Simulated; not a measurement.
Pb (fcc (Cu type), space group No. 225) at seven volumes, LDA (plane waves, PAW), scaled uniformly. One row is withheld.

```
V (Å³/atom)  P (GPa)
-----------  -------
26.466          6.30
27.338          3.82
28.211          1.74
29.083          0.00
29.956             ?
30.828         -2.64
31.701         -3.64
```

Q: Fit the shown pressures and predict the withheld one.

A: P = (3/2)B₀(x^(7/2) − x^(5/2))[1 + (3/4)(B′ − 4)(x − 1)] with x = (V₀/V)^(2/3). Least squares on the six rows gives V₀ = 29.087 Å³/atom, B₀ = 52.6 GPa, B′ = 5.05. At V = 29.956, x = 0.9806 and P = -1.44 GPa. The run itself gave -1.44 GPa.

Space group Fm-3m (fcc (Cu type)). The cell was relaxed with LDA under the symmetry of its start. Scalar-relativistic: spin–orbit coupling is off unless named, which matters more the heavier the elements.

Potentials: the earlier of the program's two PAW sets. The files were generated under PBE; for other functionals the program regenerates the frozen cores, and for LDA and PBEsol the local potential too.
